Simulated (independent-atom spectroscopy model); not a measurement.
**X-ray reflectivity of Rh / Al₂O₃**

Model calculation of the specular X-ray reflectivity by Parratt recursion with Névot-Croce roughness and Henke factors; no beam divergence or background; θ is the grazing angle of incidence, not 2θ. Photon energy 17479.3 eV; layers from the top.

```csv
layer,density (g/cm³),thickness (nm),roughness of its top (nm)
Rh,12.35,36.2,0.79
Al₂O₃,3.95,substrate,0.11
```

(θ (°), log₁₀ R): (0.060, -0.01), (0.070, -0.01), (0.080, -0.01), (0.090, -0.01), (0.100, -0.01), (0.110, -0.01), (0.120, -0.01), (0.130, -0.01), (0.140, -0.02), (0.150, -0.02), (0.160, -0.02), (0.170, -0.03), (0.180, -0.03), (0.190, -0.04), (0.200, -0.05), (0.210, -0.08), (0.220, -0.31), (0.230, -0.45), (0.240, -0.97), (0.250, -0.99), (0.260, -0.83), (0.270, -1.55), (0.280, -1.57), (0.290, -1.14), (0.300, -1.37), (0.310, -2.47), (0.320, -1.83), (0.330, -1.48), (0.340, -1.65), (0.350, -2.50), (0.360, -2.50), (0.370, -1.86), (0.380, -1.83), (0.390, -2.25), (0.400, -3.99), (0.410, -2.47), (0.420, -2.10), (0.430, -2.18), (0.440, -2.72), (0.450, -4.47), (0.460, -2.66), (0.470, -2.37), (0.480, -2.47), (0.490, -3.02), (0.500, -4.53), (0.510, -2.93), (0.520, -2.63), (0.530, -2.70), (0.540, -3.18), (0.550, -4.47), (0.560, -3.24), (0.570, -2.88), (0.580, -2.91), (0.590, -3.27), (0.600, -4.19), (0.610, -3.58), (0.620, -3.15), (0.630, -3.10), (0.640, -3.35), (0.650, -3.97)

The reflectivity stays below one half from 0.22° on. Away from its ends the grid shows 9 minima deeper than 0.02 in log₁₀ R, and log₁₀ R is -4.0 at 0.65°.
